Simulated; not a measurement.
# Structures of SrZnCl$_{4}$: which is lowest?

Plane-wave DFT with scalar-relativistic PAW potentials, cutoff 420 eV, Γ-centred meshes chosen by cell and gap, Gaussian smearing with energies taken to zero width. Every cell was relaxed (cell and atoms) in a run of its own, within the symmetry of its start. Functional: PBE.

Relaxed structures (starts from databases or built by putting these elements on another compound's sites):
A. P4/mbm, 12 atoms in the computed cell, a = 6.218 Å, c = 8.671 Å; sites (symmetry × multiplicity) Sr m.mm × 2, Zn 4/m.. × 2, Cl 4.. × 4 + m.2m × 4; start: built
B. P4/nbm, 12 atoms in the computed cell, a = 6.391 Å, c = 6.883 Å; sites (symmetry × multiplicity) Sr 422 × 2, Zn 422 × 2, Cl ..m × 8; start: built

**Question.** Rank them by energy. Could pressure change the order?

**Answer.**
| structure | group | E − E(lowest) (meV/atom) | V (Å³/atom) | gap on mesh (eV) |
| --- | --- | --- | --- | --- |
| B | P4/nbm | 0.0 | 23.43 | 1.56 |
| A | P4/mbm | 15.5 | 27.94 | 1.61 |

B is lowest, 15 meV/atom under A. The lowest is also the densest of these, so pressure wouldn't bring one of the others in at first order. Other structures may lie lower than all of these, and vibrations aren't counted.

Time and hardware: of two timed runs behind this (PBE cell relaxation; inputs of 12 atoms), the shorter took 1.8 min of wall time and the longer 5.2 min, on one thread of Arm Neoverse V1. Launch command: `dft run input.yaml --threads 1 --pin off --max-ram 2560MiB --backend cpu --events-out ev --progress --plain --runs-dir out`. The hosts were shared with other jobs. The program was a development build.
